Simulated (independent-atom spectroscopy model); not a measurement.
# X-ray reflectivity of MoS₂ / NbN / In₂O₃ / Si

Calculated: specular X-ray reflectivity by Parratt recursion with Névot-Croce roughness and Henke factors; no beam divergence or background; θ is the grazing angle of incidence, not 2θ. Photon energy 6930.3 eV; layers from the top.

| layer | density (g/cm³) | thickness (nm) | roughness of its top (nm) |
| --- | --- | --- | --- |
| MoS₂ | 4.36 | 25.9 | 0.78 |
| NbN | 7.66 | 4.38 | 0.34 |
| In₂O₃ | 6.3 | 8.53 | 0.79 |
| Si | 2.33 | substrate | 0.32 |

| θ (°) | log₁₀ R |
| --- | --- |
| 0.08 | -0.01 |
| 0.11 | -0.02 |
| 0.14 | -0.03 |
| 0.17 | -0.03 |
| 0.2 | -0.04 |
| 0.23 | -0.05 |
| 0.26 | -0.07 |
| 0.29 | -0.10 |
| 0.32 | -0.15 |
| 0.35 | -0.36 |
| 0.38 | -1.28 |
| 0.41 | -0.49 |
| 0.44 | -0.95 |
| 0.47 | -1.83 |
| 0.5 | -1.17 |
| 0.53 | -1.36 |
| 0.56 | -1.73 |
| 0.59 | -2.09 |
| 0.62 | -3.92 |
| 0.65 | -1.98 |
| 0.68 | -1.60 |
| 0.71 | -1.69 |
| 0.74 | -2.20 |
| 0.77 | -2.80 |
| 0.8 | -2.26 |
| 0.83 | -2.20 |
| 0.86 | -2.54 |
| 0.89 | -3.21 |
| 0.92 | -3.27 |
| 0.95 | -3.51 |
| 0.98 | -4.48 |
| 1.01 | -3.02 |
| 1.04 | -2.69 |
| 1.07 | -2.76 |
| 1.1 | -3.26 |
| 1.13 | -3.92 |
| 1.16 | -3.30 |
| 1.19 | -3.20 |
| 1.22 | -3.57 |
| 1.25 | -4.43 |

The reflectivity stays below one half from 0.35° on. Away from its ends the grid shows 6 minima deeper than 0.02 in log₁₀ R, and log₁₀ R is -4.4 at 1.25°.
